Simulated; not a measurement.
Zr (hcp (Mg type), P6_3/mmc) at seven volumes, DFT-PBEsol with PAW potentials, shape and atoms relaxed at each. One row is withheld.

| V (Å³/atom) | P (GPa) |
|---|---|
| 20.444 | 10.53 |
| 21.118 | 6.60 |
| 21.792 | 3.13 |
| 22.466 | 0.00 |
| 23.140 | -2.78 |
| 23.814 | -5.23 |
| 24.488 | ? |

Q: Fit the shown pressures and predict the withheld one.

A: Third-order Birch–Murnaghan: P = (3/2)B₀(x^(7/2) − x^(5/2))[1 + (3/4)(B′ − 4)(x − 1)] with x = (V₀/V)^(2/3). Least squares on the six rows gives V₀ = 22.467 Å³/atom, B₀ = 97.83 GPa, B′ = 2.86. At V = 24.488, x = 0.9442 and P = -7.43 GPa. The run itself gave -7.38 GPa.

The PBEsol relaxation kept the symmetry of its start. The run is not spin-polarised.

Potentials: the earlier of the program's two PAW sets. The files were generated under PBE; for other functionals the program regenerates the frozen cores, and for LDA and PBEsol the local potential too.
